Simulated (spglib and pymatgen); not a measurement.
## LaSi2 in I4₁/amd

Space group I4₁/amd, origin choice 1 (No. 141); a = b = 4.388 Å, c = 13.610 Å, α = β = γ = 90.00°

```csv
atom,site,symmetry,x,y,z
La,4b,-4m2,0.0000,0.0000,0.5000
Si,8e,2mm.,0.0000,0.0000,0.0858
```

All La atoms are moved by 0.15 Å along [110], the rest is kept.

### Question
What space group results, and how do the sites split?

### Answer
Orthorhombic, point group mm2 (order 4, from 16), Pearson symbol oF24. Sites in one of the equivalent settings:

Space group Fdd2 (No. 43); a = 6.206 Å, b = 13.610 Å, c = 6.206 Å, α = 90.00°, β = 90.00°, γ = 90.00°

```csv
atom,site,symmetry,x,y,z
La,8a,..2,0.0000,0.0000,0.5242
Si,16b,1,0.0000,0.0858,0.0000
```

Coordinates from mp-2062 of the Materials Project (computed, not measured). Worked out with spglib and pymatgen to 0.01 Å.
